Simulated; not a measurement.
One crystal and one scan (scan of one atom of the cell) at two levels, PBE (plane waves to 420 eV, PAW, scalar-relativistic) and r2SCAN (plane waves to 500 eV, PAW, scalar-relativistic), each from its own relaxed cell and on its own mesh. The cell shown is that of PBE.

ZrN (rock salt)

```
CELL_PARAMETERS angstrom
      0.00000     2.29761     2.29761
      2.29761     0.00000     2.29761
      2.29761     2.29761     0.00000
ATOMIC_POSITIONS crystal
  N  0.00000 0.00000 0.00000
  Zr 0.50000 0.50000 0.50000
```

Scan: atom 1 (N, nearest neighbour Zr at 2.298 Å; its periodic images, 3.2 Å or more away, move with it) is displaced along Cartesian [110], direction (0.707, 0.707, 0.000) in Cartesian axes, by s. The other atoms stay.

Energies are smeared free energies. The PAW data are the program's earlier set. ZrN is run without spin polarisation. ZrN was relaxed with its symmetry unable to fall. With partly filled bands, energies and forces of such displacements shift with the k mesh and the smearing. Percentages come from the unrounded values. Both scans cover s from -0.230 to 0.230 Å.

Results of PBE:

| Quantity | Result |
|---|---|
| Lattice constant a (Å) | 4.595 |
| Energy at s = 0.230 Å (meV/cell) | 261 |
| Force along the line at s = -0.230 Å (eV/Å) | 2.269 |
| Force constant k = d²E/ds² at s = 0 (finite differences) (eV/Å²) | 10.11 |
| Zone-centre optical wavenumber from k (cm⁻¹) | 476 |
| Symmetry of the curve | even: the same for both signs |
| Shape of the curve | a single well with its minimum at or next to zero displacement |

### Question
Estimate the r2SCAN values.

### Answer
| quantity | r2SCAN | PBE − r2SCAN |
|---|---|---|
| Lattice constant a (Å) | 4.586 | +0.009 (+0.2 %) |
| Energy at s = 0.230 Å (meV/cell) | 273 | -12 (-4 %) |
| Force along the line at s = -0.230 Å (eV/Å) | 2.374 | -0.105 (-4.4 %) |
| Force constant k = d²E/ds² at s = 0 (finite differences) (eV/Å²) | 10.57 | -0.46 (-4.4 %) |
| Zone-centre optical wavenumber from k (cm⁻¹) | 486 | -10 (-2.2 %) |

PBE gives the lower value for: energy at s = 0.230 Å; force along the line at s = -0.230 Å; force constant k = d²E/ds² at s = 0; zone-centre optical wavenumber from k. They agree on: lattice constant a (within 0.2 %). Both give the same symmetry of the curve: even: the same for both signs.

(For displaced atoms, the force is minus the slope of the energy, and its curvature is a force constant, which sets phonon frequencies.)
